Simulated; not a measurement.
Relaxed-ion elastic tensor of Te2Mo in space group P6_3/mmc (No. 194; Te on 4f, Mo on 2c) in GPa (Voigt order), LDA in a plane-wave PAW code; density 8.10 g/cm³, 23.98 Å³ per atom.

```
 140  33.6  14.4   0.0   0.0   0.0
33.6   140  14.4   0.0   0.0   0.0
14.4  14.4  52.1   0.0   0.0   0.0
 0.0   0.0   0.0  25.9   0.0   0.0
 0.0   0.0   0.0   0.0  25.9   0.0
 0.0   0.0   0.0   0.0   0.0  53.3
```

Question: Is the crystal mechanically stable?

Answer: Yes: the smallest eigenvalue of C is 25.9 GPa.

Question: Work out the Voigt, Reuss and Hill averages.

Answer: K_V = 50.8, K_R = 39.2, K_H = 45.0; G_V = 39.0, G_R = 33.3, G_H = 36.2 GPa.

Question: Give Young's modulus, Poisson's ratio, Pugh's ratio and the universal anisotropy index.

Answer: E = 9KG/(3K + G) = 85.6 GPa; ν = 0.18; K/G = 1.24 (brittle by the Pugh limit of 1.75); A_U = 5G_V/G_R + K_V/K_R − 6 = 1.15.

Question: Estimate the sound speeds and the Debye temperature.

Answer: v_l = √((K + 4G/3)/ρ) = 3390 m/s, v_t = √(G/ρ) = 2110 m/s, mean 2330 m/s; Θ = (h/k)(3n/4πV)^(1/3) v_m = 240 K.

Question: Solve the Christoffel equation for the three sound speeds along x, y, z.

Answer: Eigenvalues of C_ijkl n_j n_l equal ρv². In km/s, slowest first: x 1.79, 2.56, 4.16; y 1.79, 2.56, 4.16; z 1.79, 1.79, 2.54.

Question: How much does each axis shrink under pressure?

Answer: Linear compressibilities β_i = Σ_j S_ij (j = 1 to 3): x 4.4, y 4.4, z 17 per TPa.

The cell was relaxed with LDA under the symmetry of its start. No spin polarisation was allowed. A crystal of weakly bound layers computed without a dispersion correction: the cell and the soft elastic constants depend strongly on that. Spin–orbit coupling is left out wherever it is not named.

Potentials: the earlier of the program's two PAW sets. The files were generated under PBE; for other functionals the program regenerates the frozen cores, and for LDA and PBEsol the local potential too.
